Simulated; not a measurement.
Starting cell, hypothetical Al$_{2}$O$_{3}$ (space group Cc):

```yaml
crystal:
  lattice:
    - [4.91118, -2.76511, 0.00000]
    - [4.91118, 2.76511, 0.00000]
    - [-3.09151, 0.00000, 4.78713]
  atoms:
    - { symbol: Al, position: [0.00563, 0.15884, 0.51726] }
    - { symbol: Al, position: [0.15884, 0.00563, 0.01726] }
    - { symbol: Al, position: [0.68815, 0.79965, 0.49222] }
    - { symbol: Al, position: [0.79965, 0.68815, 0.99222] }
    - { symbol: O, position: [0.01933, 0.30516, 0.88469] }
    - { symbol: O, position: [0.30516, 0.01933, 0.38469] }
    - { symbol: O, position: [0.86900, 0.87640, 0.86353] }
    - { symbol: O, position: [0.87640, 0.86900, 0.36353] }
    - { symbol: O, position: [0.43425, 0.76056, 0.86734] }
    - { symbol: O, position: [0.76056, 0.43425, 0.36734] }
```

The atoms are displaced by Q × the pattern below (from a DFPT mode at Γ, largest move 1; Q in Å), at fixed cell.

| atom | x | y | z |
|---|---|---|---|
| Al1 | -0.779 | 0.388 | 0.094 |
| Al2 | 0.779 | 0.388 | -0.094 |
| Al3 | 0.625 | -0.570 | -0.533 |
| Al4 | -0.625 | -0.570 | 0.533 |
| O5 | -0.226 | 0.199 | 0.583 |
| O6 | 0.226 | 0.199 | -0.583 |
| O7 | -0.190 | 0.279 | 0.002 |
| O8 | 0.190 | 0.279 | -0.002 |
| O9 | 0.045 | -0.170 | -0.205 |
| O10 | -0.045 | -0.170 | 0.205 |

Computed with PBE (plane waves to 420 eV, PAW, scalar-relativistic). k mesh 7×7×7 (Γ-centred), Fermi-Dirac smearing 0.05 eV. Compression counts positive. Al2O3 was placed on the given prototype; in this space group it isn't among the measured cells at hand, so it is a hypothetical phase, unless it forms under other conditions; the measured ambient cells at hand have space group No. 167. Al2O3 was relaxed with its symmetry unable to fall.

```json
[
 {"Q (Å)": "-0.280", "P (GPa)": "[?]", "−dE/dQ from forces (eV/Å)": "40.416"},
 {"Q (Å)": "-0.233", "P (GPa)": "[?]", "−dE/dQ from forces (eV/Å)": "32.817"},
 {"Q (Å)": "-0.187", "P (GPa)": "4.7", "−dE/dQ from forces (eV/Å)": "25.690"},
 {"Q (Å)": "-0.140", "P (GPa)": "2.6", "−dE/dQ from forces (eV/Å)": "18.938"},
 {"Q (Å)": "-0.093", "P (GPa)": "1.2", "−dE/dQ from forces (eV/Å)": "12.468"},
 {"Q (Å)": "-0.047", "P (GPa)": "0.3", "−dE/dQ from forces (eV/Å)": "6.188"},
 {"Q (Å)": "0.000", "P (GPa)": "0.0", "−dE/dQ from forces (eV/Å)": "0.000"},
 {"Q (Å)": "0.047", "P (GPa)": "0.3", "−dE/dQ from forces (eV/Å)": "-6.188"},
 {"Q (Å)": "0.093", "P (GPa)": "1.2", "−dE/dQ from forces (eV/Å)": "-12.468"},
 {"Q (Å)": "0.140", "P (GPa)": "2.6", "−dE/dQ from forces (eV/Å)": "-18.938"},
 {"Q (Å)": "0.187", "P (GPa)": "4.7", "−dE/dQ from forces (eV/Å)": "-25.690"},
 {"Q (Å)": "0.233", "P (GPa)": "[?]", "−dE/dQ from forces (eV/Å)": "-32.817"},
 {"Q (Å)": "0.280", "P (GPa)": "[?]", "−dE/dQ from forces (eV/Å)": "-40.416"}
]
```

### Question
What belongs in the gaps?

### Answer

- -0.280, P (GPa): 10.8
- -0.233, P (GPa): 7.4
- 0.233, P (GPa): 7.4
- 0.280, P (GPa): 10.8

(A displaced cell: forces are minus the slopes of the energy, force constants its curvatures, and phonons follow from these.)
